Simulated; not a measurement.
Zr as a free-standing sheet: computed properties

Zr:
```yaml
crystal:
  lattice:
    - [2.91034, 0.00000, 0.00000]
    - [-1.45517, 2.52043, 0.00000]
    - [0.00000, 0.00000, 26.00000]
  atoms:
    - { symbol: Zr, position: [0.00000, 0.00000, 0.50000] }
```
Free-standing layer in the xy plane with vacuum along z and no interaction between images.

Method: r²SCAN+D4 in a plane-wave PAW code. Lattice and atoms are relaxed at this level; other levels are named.

**Structure**

* **In-plane lattice**: a = 2.910 Å
* **Distance between the outermost nuclei**: 0.00 Å

**Electronic structure**

Electronic character: metallic
Work function: 4.23 eV
Gap with spin–orbit coupling: none

Space group P6/mmm (flat triangular-type). The layer was typed in or built on a layer type; whether it exists free-standing was not checked. It is flat by the symmetry kept. The cell was relaxed with r²SCAN+D4 under the symmetry of its start; whether a distortion lowers the energy is not shown. The workflow began spin-polarised and lost its moments. The cell computed holds one atom, so no antiferromagnetic order was within reach. The pairwise dispersion correction was not fitted to metals. Spin–orbit coupling is left out wherever it is not named.

Potentials: the later of the program's two PAW sets.
